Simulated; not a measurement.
Problem. Each is relaxed and computed with DFT-r²SCAN with PAW potentials. Which is the only metal?
(A) Ge2Mo, MoSi2 or CaC2 type
(B) Te2Mo, P6_3/mmc (Te on 4f, Mo on 2c)
(C) AlCuGeSe4, I-4 (Al on 2c, Cu on 2a, Ge on 2b, Se on 8g)
(D) BaGaGeH, P3m1 (Ba on 1b, Ga on 1a, Ge on 1c, H on 1a)

Solution. A, Ge2Mo, MoSi2 or CaC2 type. Ge2Mo: metal; BaGaGeH: gap 0.56 eV; AlCuGeSe4: gap 1.34 eV (indirect); Te2Mo: gap 1.05 eV (indirect). Standing as an ambient phase not checked: Ge2Mo, MoSi2 or CaC2 type; BaGaGeH, P3m1 (Ba on 1b, Ga on 1a, Ge on 1c, H on 1a); AlCuGeSe4, I-4 (Al on 2c, Cu on 2a, Ge on 2b, Se on 8g). Weakly bound layers, chains or molecules computed without a dispersion correction, so cells and soft constants are ill determined: Te2Mo, P6_3/mmc (Te on 4f, Mo on 2c). All cells were relaxed under the symmetry of their starts (and spin orders); stability against distortions was not tested throughout. Rows with no word on spin ran without spin polarisation. Scalar-relativistic: spin–orbit coupling is off unless named, which matters more the heavier the elements.

Potentials: the later of the program's two PAW sets.
